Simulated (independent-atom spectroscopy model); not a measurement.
Computed as the mass-weighted sum of elemental attenuation coefficients from the Elam tables.

Q: What fraction of a narrow beam of 10 keV photons passes 0.0072 mm of Th₂Fe₅Ni₅ (density 9.895 g/cm³)?

A: The formula mass is 1037 g/mol (xraylib weights).

| element | atoms | mass fraction | μ/ρ (cm²/g) | product |
| --- | --- | --- | --- | --- |
| Th | 2 | 0.4476 | 168.9 | 75.61 |
| Fe | 5 | 0.2694 | 170.7 | 45.98 |
| Ni | 5 | 0.2831 | 209.0 | 59.15 |

The sum is μ/ρ = 180.7 cm²/g, so μ = 1788 cm⁻¹ and the transmission is exp(−μt) = 0.276.
